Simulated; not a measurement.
The relaxed structure here is a generated cell of Cs: the first start was made by placing the elements on the sites of a structure type, and the end was not matched to a known phase here, so it may be hypothetical. Known forms of Cs include space group No. 229.

The end point of a relaxation of Cs. Space group Pm-3n (No. 223). Calculation: r2SCAN (plane waves to 500 eV, PAW, scalar-relativistic).

Space group Pm-3n (No. 223); a = b = c = 9.976 Å, α = β = γ = 90.00°

```tsv
atom	site	symmetry	x	y	z
Cs	6c	-4m.2	0.0000	0.5000	0.2500
Cs	2a	m-3.	0.0000	0.0000	0.0000
```

```json
{
  "volume_per_atom": "124.12 Å³",
  "band_gap": "no gap (metallic)",
  "Density of states at the Fermi level": "about 1.1 states/eV/atom (0.05 eV Fermi–Dirac broadening, 5×5×5 k-mesh)",
  "k-mesh": "5×5×5"
}
```

No spin polarisation in the result.

The run could not lose the symmetry of its start, so the end can be a saddle point.

All atoms sit on sites fixed by symmetry, so only the cell could relax.
